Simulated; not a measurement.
Here is the system:

Li₈PbO₆:
Space group R-3, hexagonal axes (No. 148); a = b = 5.4412 Å, c = 15.4073 Å, α = β = 90.00°, γ = 120.00°

| atom | site | symmetry | x | y | z |
|---|---|---|---|---|---|
| Li | 6c | 3. | 0.0000 | 0.0000 | 0.3492 |
| Li | 18f | 1 | 0.0174 | 0.3134 | 0.2118 |
| Pb | 3a | -3. | 0.0000 | 0.0000 | 0.0000 |
| O | 18f | 1 | 0.0147 | 0.3269 | 0.0845 |
(The calculation used a cell of 15 atoms; values per cell refer to that cell.)

This is the LDA-relaxed structure.

All from LDA (plane waves, PAW), unless another level is named. Predict the electronic dielectric constant ε∞ (DFPT).

3.57 (xx = yy), 3.76 (zz).

What about the static dielectric constant ε0 (ions relaxed, cell fixed)?

12.0 (xx = yy), 12.0 (zz).

Predict the Born charges (a third of the trace).

Li +0.98 to +1.04, Pb +3.63, O -1.93 e.

The workflow started from a Materials Project entry (that database holds measured and hypothetical structures alike); the Crystallography Open Database files this formula in space group No. 148, but the cells were not matched. Whether it is the stable phase at ambient conditions was not checked. The LDA relaxation kept the symmetry of its start; phonons on a q-mesh show no instability. Scalar-relativistic: spin–orbit coupling is off unless named, which matters more the heavier the elements.

Potentials: the later of the program's two PAW sets.
